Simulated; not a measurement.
V3Si in space group Fm-3m (No. 225; Si on 4a, V on 4b, V on 8c) at seven volumes, PBEsol (plane waves, PAW), scaled uniformly. One row is withheld.

| V (Å³/atom) | P (GPa) |
|---|---|
| 11.451 | ? |
| 11.829 | 14.70 |
| 12.206 | 6.80 |
| 12.584 | 0.00 |
| 12.961 | -5.83 |
| 13.339 | -10.82 |
| 13.716 | -14.65 |

### Question
Fit the shown pressures and predict the withheld one.

### Answer
P = (3/2)B₀(x^(7/2) − x^(5/2))[1 + (3/4)(B′ − 4)(x − 1)] with x = (V₀/V)^(2/3). Least squares on the six rows gives V₀ = 12.580 Å³/atom, B₀ = 208 GPa, B′ = 4.59. At V = 11.451, x = 1.0647 and P = 24.29 GPa. The run itself gave 23.90 GPa.

The cell is a constructed one: a structure type filled with these elements; neither database checked (COD, Materials Project) lists it. COD files the formula under space group No. 223, so this cell is another polymorph or a model. Its standing as an ambient phase is unchecked. Symmetry was held in the PBEsol relaxation; its stability against distortions is not shown here. The run was started ferromagnetic and ended weakly ferrimagnetic: at the relaxed volume V on 4b carries about -0.05 μB against 0.20 μB on each V on 8c. This is not a proven ground state.

Potentials: the earlier of the program's two PAW sets. The files were generated under PBE; for other functionals the program regenerates the frozen cores, and for LDA and PBEsol the local potential too.
